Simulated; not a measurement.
An unnamed-code run. Input:

Unnamed-code input:
```yaml
crystal:
  lattice:
    - [0.0, 2.7538775144, 2.7538775144]
    - [2.7538775144, 0.0, 2.7538775144]
    - [2.7538775144, 2.7538775144, 0.0]
  atoms:
    - { symbol: P, position: [0.75, 0.75, 0.75] }
    - { symbol: Al, position: [0.0, 0.0, 0.0] }
kpoints:
  mp_grid: { grid: [9, 9, 9] }
  band_path:
    path:
      - [[0.0, 0.0, 0.0], [0.5, 0.0, 0.5], [0.625, 0.25, 0.625]]  # Γ-X-U
      - [[0.375, 0.375, 0.75], [0.0, 0.0, 0.0], [0.5, 0.5, 0.5], [0.5, 0.25, 0.75], [0.5, 0.0, 0.5]]  # K-Γ-L-W-X
      - [VBM, CBM]
    npoints: 18
basis: { xc_grid: 2 }
hamiltonian:
  xc: pbe
  pseudopotentials: { kind: paw }
scf:
  n_extra_bands: 8
  convergence: { dr2_threshold: 0.0000000001 }
  occupations: { method: fixed }
checkpoint: { write: static.run }
output:
  forces: true
  stress: true
  eigenvalues: true
  cutoff_correction: 700 eV
  dos:
    e_range: [-15.0, 12.0]
    de: 0.05
    nscf_kmesh: { grid: [13, 13, 13] }
    projected: { site_lists: { cell: [Al, P] } }
```

Output (shortened):

```
Pseudopotentials: kind: paw
Pseudopotential: P, paw, valence charge 5
Pseudopotential: Al, paw, valence charge 3
Functional definition: PBE
Crystal: 2 atoms, lattice volume = 41.770 Å³
Basis set: ecut = 420 eV, 869 PW (Γ), exchange–correlation on 54×54×54 points (8 copies of the dense FFT grid, shifted against one another)
Bands: 12, of which v1, the nominal top of the filled ones, is band 4 counted from 1 (3 counted from 0)
Symmetry: 24 space group operations
Space group: F-43m (ITA 216), of the structure as read, at distance tolerance 3.5e-5 Å
k-points: 35 of 729 (time reversal used)
Initial wavefunctions: pseudopotential atomic-orbital guess
Eigensolver: davidson
Functional: x = pbe(κ = 0.804, μ = 0.2195149727645171), c = pbe(β = 0.06672455060314922)
SCF iter   1: F=—  HF=-1294.444164 eV  |F-HF|=—  |Δ(HF+E_count)|=         —  Δρ=1.34e-3  dr2=1.27e-3  ethr=1.77e-3  ⟨swp⟩=5.4  Hψ=2454  notcnv=0  defer=204
all-band conjugate gradients solve this SCF's bands
preconditioner: auto → none
SCF iter   2: F=—  HF=-1294.443842 eV  |F-HF|=—  |Δ(HF+E_count)|=   3.22e-4  Δρ=3.96e-4  dr2=5.68e-5  ethr=1.59e-5  ⟨swp⟩=2.7  Hψ=904  notcnv=0  defer=206
SCF iter   3: F=—  HF=-1294.443899 eV  |F-HF|=—  |Δ(HF+E_count)|=   5.64e-5  Δρ=1.65e-4  dr2=7.74e-6  ethr=7.09e-7  ⟨swp⟩=2.1  Hψ=446  notcnv=0  defer=204
SCF iter   4: F=—  HF=-1294.443910 eV  |F-HF|=—  |Δ(HF+E_count)|=   1.09e-5  Δρ=2.37e-5  dr2=3.60e-7  ethr=9.67e-8  ⟨swp⟩=2.5  Hψ=461  notcnv=0  defer=196
SCF iter   5: F=—  HF=-1294.443909 eV  |F-HF|=—  |Δ(HF+E_count)|=   7.71e-7  Δρ=8.44e-6  dr2=4.73e-8  ethr=4.49e-9  ⟨swp⟩=2.3  Hψ=463  notcnv=0  defer=190
SCF iter   6: F=—  HF=-1294.443909 eV  |F-HF|=—  |Δ(HF+E_count)|=   1.37e-8  Δρ=2.86e-6  dr2=5.23e-9  ethr=5.91e-10  ⟨swp⟩=2.3  Hψ=416  notcnv=0  defer=190
SCF iter   7: F=-1294.443909 eV  HF=-1294.443909 eV  |F-HF|=4.89e-11  |Δ(HF+E_count)|=   1.26e-9  Δρ=3.53e-7  dr2=7.28e-11  ethr=1.25e-12  ⟨swp⟩=10.5  Hψ=3606  notcnv=0
SCF 1 converged in 7 iterations: F = -1294.443909 eV  dr2 = 7.28e-11
NSCF: frozen V_eff on 16 k-points
NSCF: frozen V_eff on 16 k-points
NSCF: frozen V_eff on 16 k-points
NSCF: frozen V_eff on 5 k-points
NSCF: frozen V_eff on 5 k-points
NSCF: frozen V_eff on 11 k-points
NSCF: frozen V_eff on 9 k-points
NSCF: frozen V_eff on 5 k-points
NSCF: frozen V_eff on 9 k-points
NSCF: frozen V_eff on 4 k-points
NSCF: frozen V_eff on 6 k-points
NSCF: frozen V_eff on 4 k-points
NSCF: frozen V_eff on 6 k-points
NSCF: frozen V_eff on 4 k-points
NSCF: frozen V_eff on 6 k-points
NSCF: frozen V_eff on 4 k-points
NSCF: frozen V_eff on 2 k-points
NSCF: frozen V_eff on 4 k-points
NSCF: frozen V_eff on 2 k-points
NSCF: frozen V_eff on 129 k-points
NSCF: frozen V_eff on 84 k-points
SCF converged after 7 iterations
Free energy (F): -1294.443909 eV
Harris-Foulkes:  -1294.443909 eV  (|F-HF|=4.89e-11)
Internal energy: -1294.443909 eV  (E = F + TS)
E sigma→0 (E₀):  -1294.443909 eV
Estimated correction to a cutoff of 700 eV: -0.000846 eV
Fermi energy:    4.795794 eV
--- Per-component energies (eV) ---
  E_band       = 3.340731
  E_kinetic    = 93.106499
  E_local      = -84.128842  (includes V_loc(G=0)·N_el)
  E_nonlocal   = 44.431167
  E_hartree    = 25.462172
  E_xc         = -101.253336
  E_vxc        = -89.690007  (∫ρ·V_xc dr)
  E_paw        = -1036.836781  (= ΣΔE_a)
  E_vpaw       = -11.302376  (= ΣTr[D̂ρ^β])
  E_aug_tail   = 0.000001  (compensation charges beyond the density's cutoff)
  E_ewald      = -235.224788
  E_smearing   =  0.000000  (= −TS)
  E_closure    = 0.000000  (closes the sum)
  Σ components = -1294.443909   (vs F -1294.443909, Δ=0.00e0)
  [band-id]    e_kinetic+e_local+e_nonlocal+2·e_hartree+e_vxc+e_vpaw+e_augmentation_tail = 3.340785   (vs E_band 3.340731, Δ=5.48e-5)
--- Forces (eV/Å), atoms counted from 1 ---
  atom   1  P      0.00000000     0.00000000     0.00000000
  atom   2  Al     0.00000000     0.00000000     0.00000000
  max |Σ_I F_I| component: 1.85e-17 eV/Å
--- Stress (GPa, compression-positive) ---
       -0.001547       0.000000       0.000000
        0.000000      -0.001547       0.000000
        0.000000       0.000000      -0.001547
  P = ⅓ Tr σ = -0.0015 GPa (-0.015 kbar)
  The stress holds the Pulay correction. Without it, at fixed plane waves, as pw.x and ABINIT print it: P = -0.0312 GPa
  The stress includes an estimate of the error left by incomplete SCF convergence (largest component -0.0001 GPa).
--- Band table (eV; the first three rows and the last of 35) ---
  k-point 0: bands = ["-6.5561", "4.7958", "4.7958", "4.7958", "7.8812", "9.3226", "9.3226", "9.3226", "13.5584", "13.5584", "14.9177", "16.9467"]
  k-point 1: bands = ["-6.4237", "3.7860", "4.6793", "4.6793", "8.3420", "9.5484", "9.5484", "9.6447", "13.1549", "13.1549", "15.4854", "16.5003"]
  k-point 2: bands = ["-6.0456", "2.0883", "4.4288", "4.4288", "8.1204", "9.8831", "9.8831", "11.1482", "12.9480", "12.9480", "15.2140", "17.7090"]
  k-point 34: bands = ["-4.3266", "-0.0369", "1.6799", "2.3392", "8.9550", "10.1945", "10.6190", "12.1972", "15.0710", "16.4262", "18.0150", "19.3769"]
  band table: 12 of 12 bands, residual norms ≤ 1.0e-3 eV
```

Cost: around 10 core-seconds (rough) on shared cores.

Symmetry was held in the PBE relaxation.

Potentials: the later of the program's two PAW sets.

The unnamed code is a plane-wave DFT program.
